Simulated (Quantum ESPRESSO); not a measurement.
## Band energies of WS$_{2}$ bilayer

```
CELL_PARAMETERS angstrom
      3.15639     0.00000     0.00000
     -1.57820     2.73352     0.00000
      0.00000     0.00000    28.20000
ATOMIC_POSITIONS crystal
  S  0.33333 0.66667 0.83630
  S  0.33333 0.66667 0.94805
  S  0.66667 0.33333 0.05195
  S  0.66667 0.33333 0.16370
  W  0.66667 0.33333 0.89221
  W  0.33333 0.66667 0.10779
```

norm-conserving PBE (Quantum ESPRESSO, 74 Ry, without SOC); path ΓMKΓ; energies in eV from the valence-band maximum.

```csv
k (1/Å),point,band 22,band 23,band 24,band 25,band 26,band 27,band 28,band 29
0.00,Γ,-2.01,-1.98,-1.98,-0.75,0.00,2.50,2.50,2.51
0.19,,-2.16,-1.94,-1.63,-0.77,-0.17,2.37,2.40,2.41
0.38,,-2.59,-2.02,-1.63,-0.92,-0.68,1.85,2.14,2.24
0.77,,-2.27,-2.02,-1.94,-1.74,-1.58,2.00,2.15,2.25
0.96,,-2.50,-1.78,-1.67,-1.63,-1.46,2.39,2.44,2.52
1.15,M,-2.59,-1.71,-1.59,-1.44,-1.34,2.53,2.56,2.88
1.59,,-3.67,-2.82,-2.59,-0.77,-0.63,1.92,1.93,2.73
1.81,K,-3.73,-2.83,-2.83,-0.49,-0.37,1.51,1.51,2.50
2.11,,-3.69,-2.58,-2.37,-0.99,-0.91,1.87,2.15,2.68
2.26,,-3.32,-2.23,-2.12,-1.21,-1.18,1.61,2.12,2.71
2.40,,-2.85,-1.93,-1.90,-1.31,-1.30,1.37,1.86,2.48
2.70,,-2.72,-1.82,-1.51,-1.00,-0.86,1.66,2.02,2.19
2.85,,-2.46,-1.87,-1.52,-0.82,-0.40,2.05,2.23,2.31
3.14,Γ,-2.01,-1.98,-1.98,-0.75,0.00,2.50,2.50,2.51
```

The PBE gap is 1.35 eV; at least one edge lies off the plotted path, at a point of the SCF mesh. The smallest direct gap is 1.88 eV. The valence-band maximum lies 5.25 eV below the vacuum level.

Spin-orbit coupling is left out, which matters for elements this heavy: edges can move by tenths of an eV.

Geometry relaxed with PBE+D3(BJ).
